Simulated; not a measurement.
Input for the program (plane-wave DFT, PAW):

```yaml
crystal:
  lattice:
    - [4.1753162053, 0.0, 0.0]
    - [0.0, 4.1753162053, 0.0]
    - [0.0, 0.0, 4.1753162053]
  atoms:
    - { symbol: Cd, position: [0.0, 0.5, 0.5] }
    - { symbol: Cd, position: [0.5, 0.0, 0.5] }
    - { symbol: Cd, position: [0.5, 0.5, 0.0] }
    - { symbol: Pd, position: [0.0, 0.0, 0.0] }
basis:
  ecutwfc: 420
kpoints:
  mp_grid: { grid: [10, 10, 10] }
hamiltonian:
  xc: pbesol
scf:
  occupations: { method: gaussian, width: 0.1 }
output:
  forces: true
  stress: true
  eigenvalues: true
```

It can be run as
```bash
dft run input.yaml --threads 1 --pin off --backend cpu --events-out ev --progress --plain --runs-dir out  # memory cap (--max-ram) not shown
```

Computed with DFT PBEsol, scalar-relativistic, plane waves, PAW.

Part of what the program printed, abridged (iterations and final results):

```
SCF iter   1: F=—  HF=-31459.817004 eV  |F-HF|=—  |Δ(HF+E_count)|=         —  Δρ=1.00e-2  dr2=9.59e-2  ethr=1.77e-3  ⟨swp⟩=6.2  Hψ=9176  notcnv=0  defer=27
SCF iter   2: F=—  HF=-31459.800370 eV  |F-HF|=—  |Δ(HF+E_count)|=   1.66e-2  Δρ=2.92e-3  dr2=3.52e-3  ethr=1.23e-4  ⟨swp⟩=2.0  Hψ=3543  notcnv=0  defer=53
SCF iter   3: F=—  HF=-31459.799779 eV  |F-HF|=—  |Δ(HF+E_count)|=   5.91e-4  Δρ=1.29e-3  dr2=1.15e-3  ethr=4.51e-6  ⟨swp⟩=3.0  Hψ=4071  notcnv=0  defer=53
SCF iter   4: F=—  HF=-31459.799513 eV  |F-HF|=—  |Δ(HF+E_count)|=   2.66e-4  Δρ=4.60e-4  dr2=2.43e-4  ethr=1.48e-6  ⟨swp⟩=1.3  Hψ=2516  notcnv=0  defer=53
SCF iter   5: F=—  HF=-31459.799439 eV  |F-HF|=—  |Δ(HF+E_count)|=   7.42e-5  Δρ=1.12e-4  dr2=2.70e-5  ethr=3.11e-7  ⟨swp⟩=2.2  Hψ=3775  notcnv=0  defer=53
SCF iter   6: F=—  HF=-31459.799520 eV  |F-HF|=—  |Δ(HF+E_count)|=   8.06e-5  Δρ=3.63e-5  dr2=1.42e-6  ethr=3.46e-8  ⟨swp⟩=2.0  Hψ=2988  notcnv=0  defer=53
SCF iter   7: F=-31459.799519 eV  HF=-31459.799519 eV  |F-HF|=3.85e-8  |Δ(HF+E_count)|=   3.48e-7  Δρ=7.53e-6  dr2=6.38e-8  ethr=1.28e-10  ⟨swp⟩=7.5  Hψ=11368  notcnv=0
SCF 1 converged in 7 iterations: F = -31459.799519 eV  dr2 = 6.38e-8
SCF converged after 7 iterations
Free energy (F): -31459.799519 eV
Harris-Foulkes:  -31459.799519 eV  (|F-HF|=3.85e-8)
Internal energy: -31459.793712 eV  (E = F + TS)
E sigma→0 (E₀):  -31459.796615 eV
Entropy (-TS):   -0.005807 eV (-1.452 meV/atom)
Fermi energy:    17.142956 eV
--- Per-component energies (eV) ---
  E_band       = -1217.900346
  E_kinetic    = 2030.139351
  E_local      = -9968.134602  (includes V_loc(G=0)·N_el)
  E_nonlocal   = 325.755622
  E_hartree    = 4607.307358
  E_xc         = -696.708463
  E_vxc        = -877.872130  (∫ρ·V_xc dr)
  E_paw        = -15722.738756  (= ΣΔE_a)
  E_vpaw       = -1942.394799  (= ΣTr[D̂ρ^β])
  E_aug_tail   = 0.000198  (compensation charges beyond the density's cutoff)
  E_ewald      = -12036.742823
  E_core_change = 1.328403  (= ΣΔE_core)
  E_smearing   = -0.005807  (= −TS)
--- Forces (eV/Å), atoms counted from 1 ---
  atom   1  Cd     0.00000000     0.00000000     0.00000000
  atom   2  Cd     0.00000000     0.00000000     0.00000000
  atom   3  Cd     0.00000000     0.00000000     0.00000000
  atom   4  Pd     0.00000000     0.00000000     0.00000000
--- Stress (GPa, compression-positive) ---
       -1.034818       0.000000       0.000000
        0.000000      -1.034818       0.000000
        0.000000       0.000000      -1.034818
  P = ⅓ Tr σ = -1.0348 GPa (-10.348 kbar)
--- Band table (eV; the first three rows and the last of 56) ---
  k-point 0: bands = ["-85.7105", "-85.7034", "-85.7034", "-67.0419", "-46.8362", "-46.8362", "-46.8362", "-46.7635", "-46.7635", "-46.7635", "-46.7596", "-46.7596", "-46.7596", "-32.8126", "-32.8126", "-32.8126", "6.9292", "7.2293", "7.2293", "7.2293", "7.5668", "7.5668", "7.9929", "8.3787", "8.3787", "8.3787", "8.7532", "8.7532", "9.1262", "9.2289", "9.2289", "9.2289", "14.2840", "14.2840", "14.9621", "14.9621", "14.9621", "16.8662", "16.8662", "16.8662", "20.9082", "20.9082", "21.4236", "25.1341", "25.1341", "25.1341", "25.9879"]
  k-point 1: bands = ["-85.7104", "-85.7036", "-85.7034", "-67.0419", "-46.8357", "-46.8357", "-46.8353", "-46.7637", "-46.7637", "-46.7636", "-46.7605", "-46.7599", "-46.7599", "-32.8127", "-32.8126", "-32.8126", "6.9698", "7.2425", "7.2636", "7.2636", "7.5833", "7.6039", "8.0855", "8.3644", "8.3828", "8.3828", "8.7255", "8.7552", "9.1007", "9.1636", "9.1636", "9.2289", "14.1881", "14.2774", "14.8337", "14.8337", "14.9581", "16.2913", "17.1245", "17.1245", "20.8799", "21.1982", "21.9913", "24.8849", "24.9842", "24.9842", "25.5702"]
  k-point 2: bands = ["-85.7099", "-85.7040", "-85.7034", "-67.0419", "-46.8345", "-46.8345", "-46.8330", "-46.7643", "-46.7643", "-46.7636", "-46.7629", "-46.7605", "-46.7605", "-32.8131", "-32.8126", "-32.8126", "7.0826", "7.2788", "7.3650", "7.3650", "7.6250", "7.7091", "8.3254", "8.3353", "8.3909", "8.3909", "8.6800", "8.7598", "8.9864", "8.9864", "9.0273", "9.2290", "13.7412", "14.2596", "14.5775", "14.5775", "14.9477", "15.4304", "17.7657", "17.7657", "20.8004", "21.3518", "23.7054", "24.2321", "24.2321", "24.3597", "24.6854"]
  k-point 55: bands = ["-85.7058", "-85.7058", "-85.7058", "-67.0419", "-46.8697", "-46.8040", "-46.8040", "-46.7888", "-46.7888", "-46.7888", "-46.7452", "-46.7452", "-46.7452", "-32.8135", "-32.8135", "-32.8135", "7.3528", "7.3528", "7.3528", "7.3566", "7.9259", "7.9259", "7.9259", "8.3906", "8.3906", "8.3906", "8.5930", "8.5930", "9.1176", "9.1176", "9.1176", "13.6449", "13.6449", "13.6449", "14.3614", "15.0118", "15.0118", "15.3473", "15.3473", "15.3473", "18.1813", "18.1813", "18.1813", "19.0850", "30.4628", "30.7437", "30.7437"]
```

The calculation finished and met its thresholds.

Time and hardware: the PBEsol single point behind this (4 atoms in its input) took 16 s on one thread (processor not recorded). The program was a development build.
